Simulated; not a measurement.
Input:

Input:
```yaml
crystal:
  lattice:
    - [0.0, 2.7144909541, 2.7144909541]
    - [2.7144909541, 0.0, 2.7144909541]
    - [2.7144909541, 2.7144909541, 0.0]
  atoms:
    - { symbol: Si, position: [0.5, 0.5, 0.5] }
    - { symbol: Si, position: [0.75, 0.75, 0.75] }
kpoints:
  mp_grid: { grid: [9, 9, 9] }
  band_path:
    path:
      - [[0.0, 0.0, 0.0], [0.5, 0.0, 0.5], [0.625, 0.25, 0.625]]  # Γ-X-U
      - [[0.375, 0.375, 0.75], [0.0, 0.0, 0.0], [0.5, 0.5, 0.5], [0.5, 0.25, 0.75], [0.5, 0.0, 0.5]]  # K-Γ-L-W-X
      - [VBM, CBM]
    npoints: 18
hamiltonian:
  xc: r2scan
  dispersion: d4
  pseudopotentials: { kind: paw }
scf:
  n_extra_bands: 8
  convergence: { dr2_threshold: 0.0000000001 }
  occupations: { method: fixed }
checkpoint: { write: static.run }
output:
  forces: true
  stress: true
  eigenvalues: true
  cutoff_correction: 700 eV
  dos:
    e_range: [-15.0, 12.0]
    de: 0.05
    nscf_kmesh: { grid: [13, 13, 13] }
    projected: { site_lists: { cell: [Si] } }
```

Output (shortened):

```
Pseudopotential: Si, paw, valence charge 4
Functional definition: r2SCAN
Crystal: 2 atoms, lattice volume = 40.003 Å³
Basis set: ecut = 500 eV, 965 PW (Γ), exchange–correlation on 120×120×120 points (64 copies of the dense FFT grid, shifted against one another)
Bands: 12, of which v1, the nominal top of the filled ones, is band 4 counted from 1 (3 counted from 0)
Symmetry: 48 space group operations
Space group: Fd-3m (ITA 227), of the structure as read, at distance tolerance 3.4e-5 Å
k-points: 35 of 729
SCF iter   1: F=—  HF=-1278.354178 eV  |F-HF|=—  |Δ(HF+E_count)|=         —  Δρ=3.15e-3  dr2=2.99e-3  dr2_τ=1.25e-2  ethr=1.77e-3  ⟨swp⟩=4.1  Hψ=2436  notcnv=0  defer=199
preconditioner: auto → none
SCF iter   2: F=—  HF=-1278.369746 eV  |F-HF|=—  |Δ(HF+E_count)|=   1.56e-2  Δρ=1.86e-3  dr2=9.14e-4  dr2_τ=5.08e-6  ethr=3.74e-5  ⟨swp⟩=2.0  Hψ=916  notcnv=0  defer=204
SCF iter   3: F=—  HF=-1278.369719 eV  |F-HF|=—  |Δ(HF+E_count)|=   2.72e-5  Δρ=2.16e-4  dr2=1.01e-5  dr2_τ=5.72e-7  ethr=1.14e-5  ⟨swp⟩=2.0  Hψ=396  notcnv=0  defer=204
SCF iter   4: F=—  HF=-1278.369729 eV  |F-HF|=—  |Δ(HF+E_count)|=   1.02e-5  Δρ=5.19e-5  dr2=4.56e-7  dr2_τ=7.32e-9  ethr=1.26e-7  ⟨swp⟩=2.3  Hψ=456  notcnv=0  defer=150
SCF iter   5: F=—  HF=-1278.369727 eV  |F-HF|=—  |Δ(HF+E_count)|=   1.97e-6  Δρ=6.22e-6  dr2=7.95e-9  dr2_τ=5.28e-11  ethr=5.71e-9  ⟨swp⟩=2.0  Hψ=461  notcnv=0  defer=119
SCF iter   6: F=—  HF=-1278.369727 eV  |F-HF|=—  |Δ(HF+E_count)|=   6.48e-9  Δρ=6.17e-7  dr2=1.26e-10  dr2_τ=5.54e-12  ethr=9.94e-11  ⟨swp⟩=2.6  Hψ=457  notcnv=0  defer=119
SCF iter   7: F=-1278.369727 eV  HF=-1278.369727 eV  |F-HF|=1.36e-12  |Δ(HF+E_count)|=  2.67e-10  Δρ=1.16e-7  dr2=3.45e-12  dr2_τ=3.79e-14  ethr=1.25e-12  ⟨swp⟩=10.2  Hψ=2902  notcnv=0
SCF 1 converged in 7 iterations: F = -1278.369727 eV  dr2 = 3.45e-12
NSCF: frozen V_eff on 16 k-points
NSCF: frozen V_eff on 16 k-points
NSCF: frozen V_eff on 16 k-points
NSCF: frozen V_eff on 12 k-points
NSCF: frozen V_eff on 4 k-points
NSCF: frozen V_eff on 13 k-points
NSCF: frozen V_eff on 11 k-points
NSCF: frozen V_eff on 7 k-points
NSCF: frozen V_eff on 13 k-points
NSCF: frozen V_eff on 6 k-points
NSCF: frozen V_eff on 5 k-points
NSCF: frozen V_eff on 8 k-points
NSCF: frozen V_eff on 4 k-points
NSCF: frozen V_eff on 6 k-points
NSCF: frozen V_eff on 4 k-points
NSCF: frozen V_eff on 6 k-points
NSCF: frozen V_eff on 4 k-points
NSCF: frozen V_eff on 4 k-points
NSCF: frozen V_eff on 2 k-points
NSCF: frozen V_eff on 129 k-points
NSCF: frozen V_eff on 84 k-points
SCF converged after 7 iterations
Free energy (F): -1278.369727 eV
Harris-Foulkes:  -1278.369727 eV  (|F-HF|=1.36e-12)
Internal energy: -1278.369727 eV  (E = F + TS)
E sigma→0 (E₀):  -1278.369727 eV
Estimated correction to a cutoff of 700 eV: -0.001457 eV
Fermi energy:    6.165446 eV
--- Per-component energies (eV) ---
  E_band       = 6.927935
  E_kinetic    = 81.096091
  E_local      = -53.291120  (includes V_loc(G=0)·N_el)
  E_nonlocal   = 50.113684
  E_hartree    = 14.894175
  E_xc         = -103.141130
  E_vxc        = -99.662105  (∫ρ·V_xc dr)
  E_paw        = -1039.045854  (= ΣΔE_a)
  E_vpaw       = -5.014488  (= ΣTr[D̂ρ^β])
  E_aug_tail   = 0.000009  (compensation charges beyond the density's cutoff)
  E_vtau       = 3.897517  (kinetic-family band-sum trace: ∫τ·v_τ [+ j·A + Jᵃ·Aᵃ] dr)
  E_ewald      = -228.604135
  E_disp       = -0.238582  (pairwise vdW)
  E_core_change = -0.152866  (= ΣΔE_core)
  E_smearing   =  0.000000  (= −TS)
  E_closure    =  0.000000  (closes the sum)
  Σ components = -1278.369727   (vs F -1278.369727, Δ=0.00e0)
  [band-id]    e_kinetic+e_local+e_nonlocal+2·e_hartree+e_vxc+e_vpaw+e_augmentation_tail+e_vtau = 6.927939   (vs E_band 6.927935, Δ=3.35e-6)
--- Forces (eV/Å), atoms counted from 1 ---
  atom   1  Si     0.00000000     0.00000000     0.00000000
  atom   2  Si     0.00000000     0.00000000     0.00000000
  max |Σ_I F_I| component: 8.33e-17 eV/Å
--- Stress (GPa, compression-positive) ---
       -0.000006       0.000000       0.000000
        0.000000      -0.000006       0.000000
        0.000000       0.000000      -0.000006
  P = ⅓ Tr σ =  0.0000 GPa ( 0.000 kbar)
--- Band table (eV; the first three rows and the last of 35) ---
  k-point 0: bands = ["-6.3777", "6.1654", "6.1654", "6.1654", "8.9082", "8.9082", "8.9082", "10.1560", "14.2667", "14.2667", "14.8659", "18.1932"]
  k-point 1: bands = ["-6.2075", "4.7891", "5.9132", "5.9132", "8.9881", "9.2799", "9.2799", "11.2131", "13.8573", "13.8573", "15.5170", "17.6676"]
  k-point 2: bands = ["-5.7074", "2.6171", "5.4616", "5.4616", "8.6263", "9.8418", "9.8418", "13.2397", "13.6478", "13.6478", "15.9723", "18.2577"]
  k-point 34: bands = ["-2.4620", "-1.2355", "1.9193", "2.5861", "10.3317", "10.4119", "11.1997", "13.0139", "16.2308", "17.7543", "19.6855", "21.1362"]
```

Cost: about 11 core-seconds (a rough figure) on shared cores.

The cell was relaxed with r²SCAN+D4 under the symmetry of its start.

Potentials: the later of the program's two PAW sets.

The program is a plane-wave DFT code.
